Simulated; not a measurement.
The relaxed structure here is a generated cell of Ti: the first start was made by placing the elements on the sites of a structure type, and the end was not matched to a known phase here, so it may be hypothetical. Known forms of Ti include space group No. 194.

A relaxed structure of Ti. Space group I4/mmm (No. 139), AFLOW prototype A_tI2_139_a (A_a). Computed with r2SCAN (plane waves to 500 eV, PAW, scalar-relativistic).

```cif
data_Ti
_chemical_formula_sum 'Ti1'
_space_group_name_H-M_alt 'P 1'
_space_group_IT_number 1
_cell_length_a 2.82700
_cell_length_b 2.82700
_cell_length_c 2.82700
_cell_angle_alpha 106.278
_cell_angle_beta 106.278
_cell_angle_gamma 116.066
loop_
_space_group_symop_operation_xyz
  'x, y, z'
loop_
_atom_site_label
_atom_site_type_symbol
_atom_site_fract_x
_atom_site_fract_y
_atom_site_fract_z
_atom_site_occupancy
Ti1 Ti 0.00000 0.00000 0.00000 1
```

* **Volume per atom**: 17.22 Å³
* **Band gap**: zero (metallic)
* **Density of states at the Fermi level**: about 2.0 states/eV/atom (0.05 eV Fermi–Dirac broadening, 20×20×20 k-mesh)
* **Shortest distances**: Ti–Ti 2.83 Å
* **k-mesh**: 20×20×20

Band energies at high-symmetry points (eV from the Fermi level; labels of this space group; no spin-orbit coupling), from −5 eV up to 1.9 eV:

```tsv
point	energies
Γ	0.47 1.55 1.55
X	-2.66 0.39 0.50
M	-2.45 -2.17
Z	-2.30 -2.00
Z0	-2.30 -2.00
P	-0.87 -0.87 -0.36
N	-2.61 -0.72 1.35
```

Computed without spin polarisation, so a magnetic state was not tested.

The run could not lower the symmetry of its start; a shaken copy of this end point relaxes with r2SCAN to P6₃/mmc (No. 194), 0.12 eV/atom lower.
